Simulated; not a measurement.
SnO₂ (rutile), relaxed with PBE (plane waves, PAW): a = 4.8276 Å, b = 4.8276 Å, c = 3.2379 Å, α = 90.00°, β = 90.00°, γ = 90.00°.

* **gap (eV)**: 0.68
* **ΔH_f (eV/atom)**: -1.60

Task: The same phase is relaxed and computed with r²SCAN in the same code. What are the cell and these values now?

Result: a = b = 4.758 Å, c = 3.200 Å, α = β = γ = 90.00°.

* **gap (eV)**: 1.79
* **ΔH_f (eV/atom)**: -1.84

All cells were relaxed under the symmetry of their starts (and spin orders); stability against distortions was not tested throughout. Spin–orbit coupling is left out wherever it is not named.

Potentials: the earlier of the program's two PAW sets.

The program is a plane-wave DFT code.

Formation energies count from the lowest solids of the elements computed at the same level, not from gases.
